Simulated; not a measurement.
Mg in space group P6/mmm (No. 191; Mg on 2e, Mg on 2d, Mg on 3f) at seven volumes, the unnamed program at the PBEsol level (PAW), shape and atoms relaxed at each. One row is withheld.

```json
[
 {"V (Å³/atom)": "21.161", "P (GPa)": "3.98"},
 {"V (Å³/atom)": "21.859", "P (GPa)": "2.45"},
 {"V (Å³/atom)": "22.556", "P (GPa)": "1.13"},
 {"V (Å³/atom)": "23.254", "P (GPa)": "0.00"},
 {"V (Å³/atom)": "23.951", "P (GPa)": "-0.97"},
 {"V (Å³/atom)": "24.649", "P (GPa)": "-1.81"},
 {"V (Å³/atom)": "25.347", "P (GPa)": "?"}
]
```

Question: Fit the shown pressures and predict the withheld one.

Answer: P = (3/2)B₀(x^(7/2) − x^(5/2))[1 + (3/4)(B′ − 4)(x − 1)] with x = (V₀/V)^(2/3). Least squares on the six rows gives V₀ = 23.255 Å³/atom, B₀ = 34.9 GPa, B′ = 4.01. At V = 25.347, x = 0.9442 and P = -2.53 GPa. The run itself gave -2.53 GPa.

The start of the workflow was typed in or built on a structure type; the Crystallography Open Database copy checked does not list it. It is not the phase usual at ambient conditions (space group No. 194). The cell was relaxed with PBEsol under the symmetry of its start; of distortions, only those at the zone centre were tested.

Potentials: the earlier of the program's two PAW sets. The files were generated under PBE; for other functionals the program regenerates the frozen cores, and for LDA and PBEsol the local potential too.
